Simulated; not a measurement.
**Stress against strain in Sn**

```yaml
crystal:
  lattice:
    - [-2.91585, 2.91585, 1.59065]
    - [2.91585, -2.91585, 1.59065]
    - [2.91585, 2.91585, -1.59065]
  atoms:
    - { symbol: Sn, position: [0.00000, 0.00000, 0.00000] }
    - { symbol: Sn, position: [0.75000, 0.25000, 0.50000] }
```

Atoms are numbered in the order listed.

The cell is COD entry 1534488, as deposited and not checked against the literature; nothing was relaxed.

Spin–orbit coupling is left out, though it moves levels of the heavy atoms by tenths of an eV or more.

The calculation used DFT, LDA, all-electron LAPW, scalar-relativistic.

Settings: a Γ-centred 15×15×15 k mesh, Fermi–Dirac smearing of 0.05 eV, basis error target 0.5 meV/atom, no spin polarisation.

The strain is applied along the Cartesian axes of the cell as listed (the other components stay zero). Fractional coordinates are held (clamped ions).

σ is the change of stress from the unstrained cell, whose pressure is -1.78 GPa (positive in compression); in σ tension is positive, so slopes are stress–strain coefficients at that pressure. In a metal the k mesh adds noise.

Only quantities that a quadratic follows smoothly over the whole series are listed; rougher ones are left out.

```
    εzz  σzz (GPa)  σxx (GPa)
-0.0300      -3.01      -1.00
-0.0100      -0.80      -0.37
 0.0000       0.00       0.00
 0.0100       0.69       0.37
 0.0200       1.31       0.71
 0.0300       1.86       1.02
```

(1) Fit the series and read off the stiffness at zero strain.

(2) One run, at εzz = -0.0200, is withheld. Predict its row.

Results:

(1) Least-squares fits y = p0 + p1 x + p2 x² to the rows give σzz (GPa): p1 = 80.2, p2 = -650; σxx (GPa): p1 = 34.2, p2 = 12. So C33 = 80 GPa and C13 = 34 GPa, for these axes.

(2) The fits give -1.86, -0.68; the run gave -1.78, -0.71.

Timing: 7 timed runs behind this (inputs of 2 atoms) took 76 to 98 s of wall time each (median 77 s), on one thread of Arm Neoverse V2. Launch command: `dft run input.yaml --threads 1 --pin off --max-ram 3072MiB --backend cpu --events-out ev --progress --plain --runs-dir out`. The hosts were shared with other jobs. The program was a development build.
